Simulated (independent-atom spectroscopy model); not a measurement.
X-ray reflectivity of Ag / Al₂O₃

Simulated: specular X-ray reflectivity by Parratt recursion with Névot-Croce roughness and Henke factors; no beam divergence or background; θ is the grazing angle of incidence, not 2θ. Photon energy 8047.8 eV; layers from the top.

```
layer  density (g/cm³)  thickness (nm)  roughness of its top (nm)
   Ag              9.2            2.44                       0.81
Al₂O₃             3.95       substrate                       0.37
```

```tsv
θ (°)	log₁₀ R
0.1	-0.02
0.15	-0.03
0.2	-0.05
0.25	-0.07
0.3	-0.44
0.35	-0.81
0.4	-1.04
0.45	-1.22
0.5	-1.38
0.55	-1.52
0.6	-1.65
0.65	-1.78
0.7	-1.90
0.75	-2.03
0.8	-2.15
0.85	-2.27
0.9	-2.40
0.95	-2.53
1	-2.66
1.05	-2.79
1.1	-2.93
1.15	-3.07
1.2	-3.21
1.25	-3.36
1.3	-3.52
1.35	-3.68
1.4	-3.85
1.45	-4.02
1.5	-4.20
1.55	-4.38
1.6	-4.55
1.65	-4.72
1.7	-4.86
1.75	-4.98
1.8	-5.06
1.85	-5.11
1.9	-5.14
1.95	-5.16
2	-5.18
2.05	-5.20
2.1	-5.22
2.15	-5.25
2.2	-5.29
2.25	-5.33
2.3	-5.37
2.35	-5.42
2.4	-5.48
2.45	-5.53
2.5	-5.60
2.55	-5.66
2.6	-5.72
2.65	-5.79
2.7	-5.86
2.75	-5.93
2.8	-6.00
2.85	-6.07
2.9	-6.14
2.95	-6.21
3	-6.28
3.05	-6.34
```

The reflectivity stays below one half from 0.3° on. Away from its ends the grid shows no minima deeper than 0.02 in log₁₀ R, and log₁₀ R is -6.3 at 3.05°.
